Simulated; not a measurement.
Is this Cd₂SeS stable against decomposition?

Theory: DFT PBE, scalar-relativistic, plane waves, PAW. Settings: cutoff 420 eV, Γ-centred meshes spaced at most about 0.3 Å⁻¹, and about 0.25 Å⁻¹ or finer for metals (2π included), Gaussian smearing. No spin polarisation.

Formation energies are uncorrected and refer to the elements' standard structures at the same level.

Temperature and zero-point effects are left out. The reference forms of S and Se are held partly by dispersion forces, which this level lacks.

The competitors are the elements and 6 reference phases of this chemical system (from databases or known types: Cd2S, Cd2SeS, CdS, CdS2, CdSe, CdSe2), relaxed at the same level; other known phases may be missing.

The candidate was reached from: AgSnTe2 type (P4/mmm).

```
CELL_PARAMETERS angstrom
3.97506 0.00000 0.00000
0.00000 3.97506 0.00000
0.00000 0.00000 5.62007
ATOMIC_POSITIONS crystal
Cd 0.00000 0.00000 0.50000
Cd 0.50000 0.50000 0.00000
Se 0.50000 0.50000 0.50000
S 0.00000 0.00000 0.00000
```

Task: Is it stable, and against what?

Result: Not stable. Its formation energy is -0.489 eV/atom. The lowest competing mixture at this composition is this:

```csv
phase,space group,source,share of atoms,ΔE_f (eV/atom)
CdS,P6_3mc (No. 186),COD,0.5000,-0.660
CdSe,F-43m (No. 216),Materials Project,0.5000,-0.633
```

The mixture lies at -0.647 eV/atom, and the candidate lies 158 meV/atom above it (157 meV/atom from unrounded values). The candidate matches no cell in the subsets of the Crystallography Open Database and the Materials Project at hand. It is metastable at best. Whether it is a true minimum wasn't tested by phonons.
